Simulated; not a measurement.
An ordered 4-atom cell of ZnSiP2 on the zincblende lattice was relaxed with r2SCAN, strained in 2 ways (changes of length per length), its atoms relaxed again with r2SCAN, and run with r2SCAN. Note: simulated data, non-magnetic, for a generated structure that need not be the stable one.

Biaxial -1.43 % in x and y, z held. Input:
```yaml
crystal:
  lattice:
    - [3.6686155593, 0.0, 0.0]
    - [0.0, 3.6686155593, 0.0]
    - [0.0, 0.0, 5.4479816544]
  atoms:
    - { symbol: Zn, position: [0.0, 0.0, 0.0] }
    - { symbol: P, position: [0.0, 0.5, 0.2577739175] }
    - { symbol: Si, position: [0.5, 0.5, 0.5] }
    - { symbol: P, position: [0.5, 0.0, 0.7422260825] }
kpoints:
  mp_grid: { grid: [8, 8, 6] }
  band_path:
    path:
      - [0.0, 0.0, 0.0]
      - [0.0, 0.5, 0.0]
      - [0.5, 0.5, 0.0]
      - [0.0, 0.0, 0.5]
      - [0.0, 0.5, 0.5]
      - [0.5, 0.5, 0.5]
      - [0.0, 0.0, 0.1666666667]
    npoints: 1
hamiltonian:
  xc: r2scan
scf:
  occupations: { method: fixed }
  n_extra_bands: 5
output:
  forces: true
  stress: true
  eigenvalues: true
```

Main results, then levels in eV from the Fermi energy at the points of the path (names of the unstrained zone, bands numbered from 0):
```
Crystal: 4 atoms, lattice volume = 73.323 Å³
Basis set: ecut = 500 eV, 1843 PW (Γ)
Symmetry: 8 space group operations
Space group: P-4m2 (ITA 115)
k-points: 60 of 384 (time reversal used)
Free energy (F): -5484.469817 eV
Fermi energy:    7.475484 eV
--- Forces (eV/Å), atoms counted from 1 ---
  atom   1  Zn      0.00000      0.00000      0.00000
  atom   2  P       0.00000      0.00000    -0.00599
  atom   3  Si      0.00000      0.00000      0.00000
  atom   4  P       0.00000      0.00000      0.00599
--- Stress (GPa, compression-positive) ---
        3.292508       0.000000       0.000000
        0.000000       3.292508       0.000000
        0.000000       0.000000       2.096137
  P = ⅓ Tr σ = 2.8937 GPa (28.937 kbar)
```
```tsv
point	band_10	band_11	band_12	band_13	band_14	band_15
Γ	-0.668	0.000	0.000	1.021	1.353	3.720
X	-4.220	-2.779	-0.461	1.977	4.477	5.158
M	-3.339	-3.339	-2.415	1.157	1.157	1.468
Z	-3.270	-1.182	-1.182	1.060	1.885	4.404
R	-2.135	-1.330	-0.286	1.315	2.705	3.292
A	-4.160	-4.160	-3.952	3.941	3.941	4.078
(0,0,1/6)	-1.285	-0.324	-0.324	0.997	1.535	4.228
```

The r2SCAN gap is indirect, 1.00 eV (Γ to Γ–Z (0.33 of the way from Γ)), below the direct gap of 1.02 eV at Γ. The mean pressure at these positions is +2.89 GPa, compression counted positive.

Isotropic +1.41 % on every length. These blocks change:
```yaml
crystal:
  lattice:
    - [3.774315754, 0.0, 0.0]
    - [0.0, 3.774315754, 0.0]
    - [0.0, 0.0, 5.5247981957]
  atoms:
    - { symbol: Zn, position: [0.0, 0.0, 0.0] }
    - { symbol: P, position: [0.0, 0.5, 0.2584165533] }
    - { symbol: Si, position: [0.5, 0.5, 0.5] }
    - { symbol: P, position: [0.5, 0.0, 0.7415834467] }
```

```
Crystal: 4 atoms, lattice volume = 78.703 Å³
Basis set: ecut = 500 eV, 1965 PW (Γ)
Symmetry: 8 space group operations
Space group: P-4m2 (ITA 115)
k-points: 60 of 384 (time reversal used)
Free energy (F): -5484.452741 eV
Fermi energy:    6.569938 eV
--- Forces (eV/Å), atoms counted from 1 ---
  atom   1  Zn      0.00000      0.00000      0.00000
  atom   2  P       0.00000      0.00000    -0.00641
  atom   3  Si      0.00000      0.00000      0.00000
  atom   4  P       0.00000      0.00000      0.00641
--- Stress (GPa, compression-positive) ---
       -3.677283       0.000000       0.000000
        0.000000      -3.677283       0.000000
        0.000000       0.000000      -3.532489
  P = ⅓ Tr σ = -3.6290 GPa (-36.290 kbar)
```
```tsv
point	band_10	band_11	band_12	band_13	band_14	band_15
Γ	-0.528	0.000	0.000	1.028	1.145	3.430
X	-3.874	-2.698	-0.436	1.800	4.393	5.060
M	-3.084	-3.084	-2.119	1.392	1.392	1.583
Z	-3.130	-1.068	-1.068	1.103	1.820	4.387
R	-1.933	-1.145	-0.283	1.035	2.674	3.490
A	-3.827	-3.827	-3.561	4.002	4.072	4.072
(0,0,1/6)	-1.205	-0.289	-0.289	1.024	1.413	3.969
```

r2SCAN gives an indirect gap of 1.02 eV, from Γ to Γ–Z (0.33 of the way from Γ); the least direct gap is 1.03 eV at Γ. Least and direct gap differ so little that the kind isn't settled. At this geometry r2SCAN finds -3.63 GPa, compression counted positive: its own equilibrium volume is smaller.

Time and hardware: of two timed runs behind this (r2SCAN single point; inputs of 4 atoms), the shorter took 7.5 s of wall time and the longer 8.4 s, on 4 threads (processor not recorded). The program was a development build.
